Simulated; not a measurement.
## Cs2YbF6: settings compared

The input file (plane waves):

```yaml
crystal:
  lattice:
    - [3.18939383, 5.52418937, 0.0]
    - [-3.18939383, 5.52418937, 0.0]
    - [0.0, 0.0, 4.99122619]
  atoms:
    - { symbol: Yb, position: [0.0, 0.0, 0.0] }
    - { symbol: Cs, position: [0.3333, 0.3334, 0.692] }
    - { symbol: Cs, position: [0.6667, 0.6666, 0.308] }
    - { symbol: F, position: [0.16, 0.68, 0.198] }
    - { symbol: F, position: [0.16, 0.16, 0.198] }
    - { symbol: F, position: [0.68, 0.16, 0.198] }
    - { symbol: F, position: [0.84, 0.32, 0.802] }
    - { symbol: F, position: [0.32, 0.84, 0.802] }
    - { symbol: F, position: [0.84, 0.84, 0.802] }
  symmetry: { tolerance: 0.0003 }
kpoints:
  mp_grid: { grid: [3, 3, 4], shift: [0, 0, 0] }
magnetization:
  spin_polarized: false
scf:
  occupations: { method: fermi_dirac }
hamiltonian:
  pseudopotentials: { kind: paw }
  xc: r2scan
basis:
  ecutwfc: 500
output:
  forces: true
  stress: true
  eigenvalues: true
  write_density: true
  write_potential: true
  elf: true
  volumetric_format: npy
```

Run with:

```bash
dft run input.yaml --threads 1 --pin off --max-ram 2560MiB --backend cpu --events-out ev --progress --plain --runs-dir out
```

Origin of the cell: a known structure type with other elements, at an estimated volume, so it need not be a known compound.

The smearing width isn't typed, so it takes its default of 0.1 eV.

Output of this run (shortened):

```
Warning: the atoms were moved onto the symmetric positions of the space group found under crystal.symmetry.tolerance 3.0e-4 (fractional; no operation is sought that the atoms, as they stand i […]
Pseudopotentials: kind: paw
Pseudopotential: Yb, paw, valence charge 24, recommended cutoff 500 eV (meta_gga), Yb.paw
Pseudopotential: Cs, paw, valence charge 9, recommended cutoff 500 eV (meta_gga), Cs.paw
Pseudopotential: F, paw, valence charge 7, recommended cutoff 500 eV (meta_gga), F.paw
Functional definition: r2SCAN
  exchange = r2scan_x(k0 = k0, k1 = k1, a1 = a1)
  correlation = r2scan_c
Crystal: 9 atoms, lattice volume = 175.879 Å³
Basis set: ecut = 500 eV, 4441 PW (Γ), exchange–correlation on 192×192×160 points (64 copies of the dense FFT grid, shifted against one another)
Bands: 51, of which v1, the nominal top of the filled ones, is band 42 counted from 1 (41 counted from 0)
[… 12 lines left out …]
Initial density: superposition of atomic densities (neutral atoms: chi_scale 0, normalization atom), corrected by the library's trained network
Functional: x = r2scan, c = r2scan; τ floored in thin density (d = 2e-4 eV/Å³)
SCF iter   1: F=—  HF=-30046.445598 eV  Δρ=2.02e-2  dr2=7.60e-1  dr2_τ=4.69e-1  defer=14
SCF iter   2: F=—  HF=-30047.127152 eV  Δρ=4.73e-2  dr2=3.68e0  dr2_τ=1.96e-2  defer=21  recentre
SCF iter   3: F=—  HF=-30046.760677 eV  Δρ=3.07e-2  dr2=1.67e0  dr2_τ=1.15e-2  defer=21
SCF iter   4: F=—  HF=-30046.876661 eV  Δρ=3.77e-2  dr2=2.46e0  dr2_τ=1.29e-2  defer=21
SCF iter   5: F=—  HF=-30046.910022 eV  Δρ=3.87e-2  dr2=2.55e0  dr2_τ=1.36e-2  defer=21
[… 7 lines left out …]
SCF iter  13: F=—  HF=-30046.678921 eV  Δρ=6.97e-5  dr2=7.88e-6  dr2_τ=1.70e-7  defer=21
SCF iter  14: F=—  HF=-30046.678826 eV  Δρ=1.03e-4  dr2=1.80e-5  dr2_τ=7.20e-8  defer=21
SCF iter  15: F=—  HF=-30046.678824 eV  Δρ=7.22e-6  dr2=6.49e-8  dr2_τ=2.55e-9
SCF iter  16: F=—  HF=-30046.678824 eV  Δρ=1.45e-5  dr2=3.67e-7  dr2_τ=2.79e-9
SCF iter  17: F=-30046.678824 eV  HF=-30046.678824 eV  Δρ=7.02e-6  dr2=8.60e-8  dr2_τ=1.02e-9
SCF 1 converged in 17 iterations: F = -30046.678824 eV  dr2 = 8.60e-8
SCF converged after 17 iterations
Free energy (F): -30046.678824 eV
Harris-Foulkes:  -30046.678824 eV  (|F-HF|=1.02e-7)
Internal energy: -30046.365615 eV  (E = F + TS)
E sigma→0 (E₀):  -30046.522220 eV
Entropy (-TS):   -0.313209 eV (-34.801 meV/atom)
Fermi energy:    2.473295 eV
--- Per-component energies (eV) ---
  E_band       = -491.598941
  E_kinetic    = 1919.984375
  E_local      = -13086.949457  (includes V_loc(G=0)·N_el)
  E_nonlocal   = 972.007225
  E_hartree    = 5561.437899
  E_xc         = -977.666781
  E_vxc        = -1226.243323  (∫ρ·V_xc dr)
  E_paw        = -18728.872344  (= ΣΔE_a)
  E_vpaw       = -274.370215  (= ΣTr[D̂ρ^β])
  E_aug_tail   = 0.006099  (compensation charges beyond the density's cutoff)
  E_vtau       = 81.061686  (kinetic-family band-sum trace: ∫τ·v_τ [+ j·A + Jᵃ·Aᵃ] dr)
  E_ewald      = -5707.073247
  E_core_change = 0.760616  (= ΣΔE_core)
  E_smearing   = -0.313209  (= −TS)
  Σ components = -30046.678824   (vs F -30046.678824, Δ=0.00e0)
--- Forces (eV/Å), atoms counted from 1 ---
  atom   1  Yb     0.000000    -0.000000     0.000000
[… 3 lines left out …]
  atom   5  F      0.000000     0.706135     0.783504
  atom   6  F     -0.611531    -0.353068     0.783504
  atom   7  F     -0.611531     0.353068    -0.783504
  atom   8  F      0.611531     0.353068    -0.783504
  atom   9  F     -0.000000    -0.706135    -0.783504
  max |Σ_I F_I| component: 3.33e-16 eV/Å
--- Stress (GPa, compression-positive) ---
        3.749239      -0.000000       0.000000
        0.000000       3.749239       0.000000
        0.000000       0.000000       3.229099
  P = ⅓ Tr σ = 3.5759 GPa (35.759 kbar)
```

The same input was run again with these changes:

1. `total_charge` default → 1
2. `hamiltonian.xc` r2scan → rpbe
3. `accuracy` default → medium; `scf.mixing.algorithm` default → msr1; `scf.mixing.beta` default → 0.5; `scf.mixing.ndim` default → 4
4. `kpoints.mp_grid.kspacing` default → 0.3; `scf.max_iter` default → 60

| run | end | SCF iterations | P (GPa) | max force component (eV/Å) | moment (μB) | ΔE(σ→0) (meV/atom) |
| --- | --- | --- | --- | --- | --- | --- |
| base | converged | 17 | 3.58 | 0.784 | – | 0 |
| 1 | converged | 14 | – | 0.461 | – | – |
| 2 | converged | 14 | 9.29 | 1.099 | – | – |
| 3 | converged | 28 | 3.58 | 0.784 | – | 0.00 |
| 4 | input refused | 0 | – | – | – | – |

Energies are compared only where functional, datasets, charge and starting cell are the same.

Caveats of the base run: f shells without a U or exact exchange are poorly placed; no spin polarisation, so a magnetic state may lie lower; no spin-orbit coupling, though heavy elements are present; the k mesh is coarse if the cell is a metal.

Run 1: charged cell with a uniform background, whose pressure depends on convention.
Run 2: forces of this functional can be a tenth off on datasets made under PBE.

The base run ran for 32 s on 1 thread of Intel(R) Xeon(R) Platinum 8375C CPU @ 2.90GHz (Ice Lake), with other jobs on the host, peak memory 0.93 GiB, from the program's own first density.
